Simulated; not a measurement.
**Question.** Each is relaxed and computed with an electronic-structure code at the PBE level (PAW). Which is the only metal?
(A) KI, rock salt
(B) GaN, rock salt
(C) GeS, P4/nmm (Ge on 2c, S on 2a)
(D) CoGe, rock salt

**Answer.** D, CoGe, rock salt. CoGe: metal; GeS: gap 0.53 eV (indirect); GaN: gap 0.41 eV (indirect); KI: gap 3.86 eV (direct). Constructed cells (a structure type filled with these elements, in neither database checked): CoGe, rock salt; GeS, P4/nmm (Ge on 2c, S on 2a). Not the usual ambient phase: GaN, rock salt. Began spin-polarised and lost the moments: CoGe, rock salt. Weakly bound layers, chains or molecules computed without a dispersion correction, so cells and soft constants are ill determined: GeS, P4/nmm (Ge on 2c, S on 2a). Unstable at this level: CoGe, rock salt. All cells were relaxed under the symmetry of their starts (and spin orders); stability against distortions was not tested throughout. Scalar-relativistic: spin–orbit coupling is off unless named, which matters more the heavier the elements.

Potentials: the later of the program's two PAW sets.
